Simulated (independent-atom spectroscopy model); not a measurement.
Calculated for a thin film: kinematic factor at the mean atomic weight, Rutherford cross section in the laboratory frame with L'Ecuyer screening, area = atoms × cross section. Energy loss, isotope splitting and nuclear resonances are left out, resolution is ideal, and atoms about as light as the ion give no peak. Conditions: 0.3 MeV ¹H ions, scattering angle 150°.

**Question.** Which composition gives this spectrum?

```csv
energy (keV),relative intensity
237.1,4.0
282.8,19.6
287.4,22.3
293.1,32.9
294.6,100.0
```

In this model the signal per atom, relative to the largest, is 0.0100 for the peak at 237.1, 0.131 for the peak at 282.8, 0.223 for the peak at 287.4, 0.658 for the peak at 293.1, 1.00 for the peak at 294.6.

A. Sr₂Dy₃Cu₆Pb₄O₇
B. Sr₂Dy₃Cu₄Pb₃O₈
C. Sr₂DyCu₃Pb₂O₈
D. Sr₂Dy₂Cu₆PbO₆

**Answer.** C. Assignments: 237.1 O, 282.8 Cu, 287.4 Sr, 293.1 Dy, 294.6 Pb. Intensity over signal per atom gives O 4.0/0.0100 ≈ 400, Cu 19.6/0.131 ≈ 150, Sr 22.3/0.223 ≈ 100, Dy 32.9/0.658 ≈ 50, Pb 100.0/1.00 ≈ 100, in the ratio 8 : 3 : 2 : 1 : 2.
